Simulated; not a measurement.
## Li5SbS: a ladder of calculations

Cell of run 1: a computed structure from the Materials Project (it need not be an observed phase), taken as it stands.

Space group C2/c (No. 15); a = 4.8575, b = 16.6976, c = 6.2014 Å, β = 91.69°.

```
site  Wyckoff  site symmetry       x       y       z
 Li1       8f              1  0.7841  0.0376  0.4106
 Li2       8f              1  0.4934  0.3090  0.5052
 Li3       4e              2  0.5000  0.1358  0.7500
  Sb       4e              2  0.5000  0.1669  0.2500
   S       4e              2  0.5000  0.4250  0.2500
```

One atom of each set is listed; the run and its k-mesh use a cell of 14 atoms with edges of 8.69, 8.69, 6.20 Å.

All runs are DFT with the program (plane waves and PAW, scalar-relativistic unless spin–orbit coupling is named, Γ-centred meshes, Fermi–Dirac smearing where given) in this cell.

Run 1: PBE, gradients read without the response of the cores, atoms as given; 420 eV, 6×6×5 k-points, smearing 0.02 eV.
Run 2: r2SCAN, gradients read without the response of the cores, atoms as given; 500 eV, 6×6×5 k-points, smearing 0.02 eV.
Run 3: PBE with spin–orbit coupling, gradients read without the response of the cores, atoms as given; 420 eV, 6×6×5 k-points, smearing 0.02 eV.

```
run  Li1 V_zz (η)  Li3 V_zz (η)   Sb V_zz (η)    S V_zz (η)
  1   0.26 (0.34)   0.14 (0.13)  -3.76 (0.01)  -2.03 (0.73)
  2             ?             ?             ?             ?
  3   0.26 (0.34)   0.14 (0.12)  -3.73 (0.01)  -2.03 (0.73)
```

V_zz in 10²¹ V/m²; 4 of the 5 sets of like atoms are followed.

(1) Estimate the row of run 2.

Results:

(1) Li1: 0.26 (0.35); Li3: 0.15 (0.13); Sb: -3.61 (0.05); S: -2.08 (0.79). It lies nearest to run 3, from whose tensors on these sites it differs by 0.16 at most (largest principal value of the difference, on Sb). Taken one at a time, the functional (r2SCAN with its higher cutoff) moves the tensors on these sites by up to 0.17 (largest principal value of the change, on Sb), spin–orbit coupling by 0.03 (Sb).

Cost: 3 timed runs behind this (inputs of 14 atoms) needed 18 s to 2.3 min of wall time each, on one thread of AMD EPYC 9R45 (Zen 5). Launch command: `dft run input.yaml --threads 1 --pin off --max-ram 3072MiB --backend cpu --events-out ev --progress --plain --runs-dir out`. The hosts were shared, so the times are rough. The program was a development build.
